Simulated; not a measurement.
Is this Mg₅Se stable against decomposition?

Theory: DFT PBE, scalar-relativistic, plane waves, PAW. Settings: cutoff 420 eV, Γ-centred meshes spaced at most about 0.3 Å⁻¹, and about 0.25 Å⁻¹ or finer for metals (2π included), Gaussian smearing. No spin polarisation.

Energies over the elements count from the elements' standard structures at the same level, with no fitted energy shifts.

All energies are static (0 K, no zero-point motion). The reference form of Se is held partly by dispersion forces, which this level lacks.

The competitors are the elements and 3 reference phases of this chemical system (from databases or known types: Mg5Se, MgSe, MgSe2), relaxed at the same level; other known phases may be missing.

The candidate was reached from: random cell.

```cif
data_structure
_symmetry_space_group_name_H-M 'R-3m:H'
_symmetry_Int_Tables_number 166
_cell_length_a 6.1926
_cell_length_b 6.1926
_cell_length_c 12.4423
_cell_angle_alpha 90.000
_cell_angle_beta 90.000
_cell_angle_gamma 120.000
_cell_volume 413.22
loop_
_atom_site_label
_atom_site_type_symbol
_atom_site_symmetry_multiplicity
_atom_site_Wyckoff_symbol
_atom_site_fract_x
_atom_site_fract_y
_atom_site_fract_z
_atom_site_occupancy
Mg1 Mg 6 c 0.33333 0.66667 0.78634 1
Mg2 Mg 9 e 0.16667 0.33333 0.33333 1
Se1 Se 3 b 0.33333 0.66667 0.16667 1
```

Question: Is it stable, and against what?

Answer: Not stable. Its formation energy is -0.202 eV/atom. The lowest competing mixture at this composition is this:

| phase | space group | source | share of atoms | ΔE_f (eV/atom) |
| --- | --- | --- | --- | --- |
| Mg | - | element | 0.6667 | -0.0019 |
| MgSe | P6_3mc (No. 186) | Materials Project | 0.3333 | -1.261 |

The lowest database cell of Mg (-0.0019) lies slightly below the reference, hence the non-zero entry.

The mixture lies at -0.422 eV/atom, and the candidate lies 0.22 eV/atom above it. The candidate matches no cell in the subsets of the Crystallography Open Database and the Materials Project at hand. The margin is far too high for a likely synthesis.
